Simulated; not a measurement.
**Calculated with an electronic-structure code: LiZnCu, settings compared**

input.yaml:

```yaml
crystal:
  lattice:
    - [3.597464, 0.0, 0.0]
    - [1.837373, 3.244487, 0.0]
    - [0.0, 0.0, 19.28278621]
  atoms:
    - { symbol: Cu, position: [0.250837, 0.283657, 0.55919233] }
    - { symbol: Zn, position: [0.941508, 0.942363, 0.51965745] }
    - { symbol: Li, position: [0.289139, 0.284633, 0.44080767] }
kpoints:
  mp_grid: { grid: [6, 6, 1], shift: [0.0, 0.0, 0.0] }
magnetization:
  spin_polarized: true
scf:
  occupations: { method: gaussian, width: 0.0184 }
hamiltonian:
  pseudopotentials: { kind: paw }
  xc: r2scan
  hubbard:
    sites: [{ species: Cu, l: d, u_eff: 1.53 }]
    projectors: all-electron-ortho-atomic
efield:
  axis: 3
  dipole_correction: true
  amplitude: 0.143
basis:
  ecutwfc: 500
output:
  forces: true
  stress: true
  eigenvalues: true
  write_density: true
  write_potential: true
  elf: true
  volumetric_format: npy
```

Launch command:

```bash
dft run input.yaml --threads 1 --pin off --max-ram 2560MiB --backend cpu --events-out ev --progress --plain --runs-dir out
```

Origin of the cell: a slab in vacuum, so it need not be a known compound.

Output of this run (shortened):

```
Cu: projections on atomic orbitals take those of the free atom [Ne] 3s2 3p6 3d10 4s1, of charge +0.00 (hamiltonian.pseudopotentials.projection_atoms); the dataset's partial waves leave at mos […]
Zn: projections on atomic orbitals take those of the free atom [Ar] 3d10 4s2, of charge +0.00 (hamiltonian.pseudopotentials.projection_atoms); the dataset's partial waves leave at most 6.8e-7 […]
Li: projections on atomic orbitals take those of the free atom 1s2 2s1, of charge +0.00 (hamiltonian.pseudopotentials.projection_atoms); the dataset's partial waves leave at most 8.9e-11 of a […]
band count auto-derived: 22 (N_el = 34.0; filled up to band 17; 21 by the electrons, moments and atoms)
Pseudopotentials: kind: paw
Pseudopotential: Cu, paw, valence charge 19, recommended cutoff 500 eV (meta_gga), Cu.paw
Pseudopotential: Zn, paw, valence charge 12, recommended cutoff 500 eV (meta_gga), Zn.paw
Pseudopotential: Li, paw, valence charge 3, recommended cutoff 500 eV (meta_gga), Li.paw
Functional definition: r2SCAN
  exchange = r2scan_x(k0 = k0, k1 = k1, a1 = a1)
  correlation = r2scan_c
[… 14 lines left out …]
Initial density: superposition of atomic densities (neutral atoms: chi_scale 0, normalization atom)
Functional: x = r2scan, c = r2scan; τ floored in thin density (d = 2e-4 eV/Å³)
SCF iter   1: F=—  HF=-10160.581469 eV  Δρ=1.84e-2  dr2=3.72e0  dr2_τ=3.49e-3  dr2_m=0.00e0  M=0.000 μB ∫|m|=0.000 μB  p=0.000 e·Å  D=1.18e-7 V/Å  ΔV_dip=-0.00 eV  dr2_dipole=1.08e-1  V_vac-E_F(+/−)=6.39/4.01 eV
SCF iter   2: F=—  HF=-10158.584855 eV  Δρ=1.12e-2  dr2=9.22e-1  dr2_τ=5.04e-3  dr2_m=1.92e-1  M=1.722 μB ∫|m|=1.722 μB  p=-0.000 e·Å  D=-2.32e-6 V/Å  ΔV_dip=0.00 eV  dr2_dipole=1.04e-2  V_vac-E_F(+/−)=6.35/3.97 eV  defer=19
SCF iter   3: F=—  HF=-10159.793168 eV  Δρ=1.16e-2  dr2=1.04e0  dr2_τ=4.20e-3  dr2_m=1.53e-1  M=0.444 μB ∫|m|=0.491 μB  p=-0.000 e·Å  D=-2.32e-6 V/Å  ΔV_dip=0.00 eV  dr2_dipole=1.24e-3  V_vac-E_F(+/−)=6.09/3.71 eV  defer=5
SCF iter   4: F=—  HF=-10159.770298 eV  Δρ=8.24e-3  dr2=5.07e-1  dr2_τ=8.36e-4  dr2_m=6.05e-2  M=0.320 μB ∫|m|=0.364 μB  p=-0.015 e·Å  D=-1.18e-2 V/Å  ΔV_dip=0.23 eV  dr2_dipole=2.36e-5  V_vac-E_F(+/−)=5.75/3.14 eV  defer=28 […]
SCF iter   5: F=—  HF=-10159.859625 eV  Δρ=3.86e-3  dr2=6.00e-2  dr2_τ=5.53e-4  dr2_m=1.23e-2  M=0.111 μB ∫|m|=0.188 μB  p=-0.026 e·Å  D=-2.05e-2 V/Å  ΔV_dip=0.40 eV  dr2_dipole=5.69e-4  V_vac-E_F(+/−)=5.41/2.63 eV  defer=40 […]
[… 7 lines left out …]
SCF iter  13: F=—  HF=-10159.925792 eV  Δρ=2.84e-5  dr2=8.10e-6  dr2_τ=1.12e-8  dr2_m=0.00e0  M=0.000 μB ∫|m|=0.000 μB  p=-0.036 e·Å  D=-2.89e-2 V/Å  ΔV_dip=0.56 eV  dr2_dipole=9.91e-9  V_vac-E_F(+/−)=5.24/2.30 eV  defer=19
SCF iter  14: F=—  HF=-10159.925796 eV  Δρ=2.15e-5  dr2=5.35e-6  dr2_τ=8.02e-9  dr2_m=0.00e0  M=0.000 μB ∫|m|=0.000 μB  p=-0.036 e·Å  D=-2.89e-2 V/Å  ΔV_dip=0.56 eV  dr2_dipole=1.16e-8  V_vac-E_F(+/−)=5.24/2.30 eV  defer=19 […]
SCF iter  15: F=—  HF=-10159.925800 eV  Δρ=1.47e-5  dr2=2.64e-6  dr2_τ=4.38e-9  dr2_m=0.00e0  M=0.000 μB ∫|m|=0.000 μB  p=-0.036 e·Å  D=-2.89e-2 V/Å  ΔV_dip=0.56 eV  dr2_dipole=1.37e-9  V_vac-E_F(+/−)=5.24/2.30 eV  defer=19 […]
SCF iter  16: F=—  HF=-10159.925803 eV  Δρ=5.72e-6  dr2=3.21e-7  dr2_τ=5.64e-10  dr2_m=0.00e0  M=0.000 μB ∫|m|=0.000 μB  p=-0.036 e·Å  D=-2.89e-2 V/Å  ΔV_dip=0.56 eV  dr2_dipole=2.53e-10  V_vac-E_F(+/−)=5.24/2.30 eV  defer=19 […]
SCF iter  17: F=-10159.925803 eV  HF=-10159.925803 eV  Δρ=2.36e-6  dr2=9.77e-8  dr2_τ=2.53e-10  dr2_m=0.00e0  M=0.000 μB ∫|m|=0.000 μB  p=-0.036 e·Å  D=-2.89e-2 V/Å  ΔV_dip=0.56 eV  dr2_dipole=8.13e-9  V_vac-E_F(+/−)=5.24/2.30 eV
WARN: The output density's exchange-correlation potential varies sharply where the density is thin. Do not read a vacuum level from v_tot or v_xc, or from such a field of the output density. […]
SCF 1 converged in 17 iterations: F = -10159.925803 eV  dr2 = 9.77e-8
this state was not tested for a lower state beside it, because the mixer in use, unlike msr1, does not test its closes by its own steps (another_mixer; see scf.mixing.algorithm and scf.lower_state_search)
SCF converged after 17 iterations
Magnetization: 0.0000 μB (17.0000 up, 17.0000 down)
Absolute magnetization: 0.0000 μB (∫|ρ↑−ρ↓|)
Spin contamination: 0.0000 ħ² per cell (⟨S²⟩ above its minimum at these occupations)
Per-site moments (μB) at R_I (Å): [(0.0, 0.906987), (0.0, 0.906987), (0.0, 0.943409)]
Free energy (F): -10159.925803 eV
Harris-Foulkes:  -10159.925803 eV  (|F-HF|=1.03e-7)
Internal energy: -10159.924695 eV  (E = F + TS)
E sigma→0 (E₀):  -10159.925249 eV
Entropy (-TS):   -0.001108 eV (-0.369 meV/atom)
Fermi energy:    -1.344860 eV
Dipole field:    D = -0.028778 V/Å  (p = -0.035794 e·Å, saw-weighted, corrected)
Work function:   not extracted (applied field tilts the vacuum); planar V_es + V_field profile in the machine report
Levels:          The Fermi level and band energies are counted from a zero that moves with the ramp; work functions are not
--- Per-component energies (eV) ---
  E_band       = -924.332066
  E_kinetic    = 453.685259
  E_local      = -28642.168859  (includes V_loc(G=0)·N_el)
  E_nonlocal   = 979.798968
  E_hartree    = 13691.544151
  E_xc         = -216.520448
  E_vxc        = -191.798739  (∫ρ·V_xc dr)
  E_hubbard    = 0.086683  (on-site DFT+U / exact-exchange correction)
  E_vhub       = -7.388718  (the Hubbard potential's part of the band-sum identity)
  E_paw        = -3549.314686  (= ΣΔE_a)
[… 10 lines left out …]
--- Forces (eV/Å), atoms counted from 1 ---
  atom   1  Cu     0.485220     0.242372     1.262139
  atom   2  Zn    -0.426051    -0.291246    -0.587298
  atom   3  Li    -0.059185     0.048864    -0.674764
  max |Σ_I F_I| component: 7.78e-5 eV/Å
--- Stress (GPa, compression-positive) ---
        1.498462       0.312494       0.327251
        0.312494       1.310495       0.078647
        0.327251       0.078647       1.415225
  P = ⅓ Tr σ = 1.4081 GPa (14.081 kbar)
Occupation matrices written to <dir>
```

The same input was run again with these changes:

1. `basis.xc_grid` default → 1; `kpoints.mp_grid.grid` [6, 6, 1] → [2, 2, 1]; `hamiltonian.hubbard` { sites: [{ species: Cu, l: d, u_eff: 1.53 }], projectors: all-electron-ortho-atomic } → { sites: [{ species: Cu, l: d, u_eff: 5.0 }], double_counting: amf }
2. `hamiltonian.hubbard` { sites: [{ species: Cu, l: d, u_eff: 1.53 }], projectors: all-electron-ortho-atomic } → { sites: [{ species: Cu, l: d, u_eff: 6.0 }], double_counting: fll }; `magnetization` { spin_polarized: true } → { spin_polarized: true } (starts: ferro); `scf.mixing.preconditioner` default → kerker; typed moments: Cu1 3, Zn2 1, Li3 3
3. `accuracy` default → high; `scf.convergence.dr2_threshold` default → 1.0e-06
4. `scf.max_iter` default → 3

| run | end | SCF iterations | P (GPa) | max force component (eV/Å) | moment (μB) | ΔE(σ→0) (meV/atom) |
| --- | --- | --- | --- | --- | --- | --- |
| base | converged | 17 | 1.41 | 1.262 | 0.00 | 0 |
| 1 | converged | 17 | 1.37 | 0.477 | 0.00 | – |
| 2 | cut by time | 56 | – | – | – | – |
| 3 | converged | 16 | 1.41 | 1.262 | 0.00 | -0.02 |
| 4 | SCF not converged | 3 | – | – | – | – |

Energies are compared only where functional, datasets, charge and starting cell are the same.

Not properties of the system: run 1 (too coarse or loose: `kpoints.mp_grid.grid` = [2, 2, 1]).

Caveats of the base run: no moments, though an odd count or open d shells may carry them; spin is on but no moment was typed; stress and pressure are means over slab and vacuum; the exchange-correlation potential is rough where the density is thin; the k mesh is coarse if the cell is a metal.

Run 1: the forces don't sum to zero within the tolerance.
Run 3: the SCF threshold is loose for forces.

The base run took 150 s of wall time on 1 CPU thread(s) of a shared host, from the program's own first density.
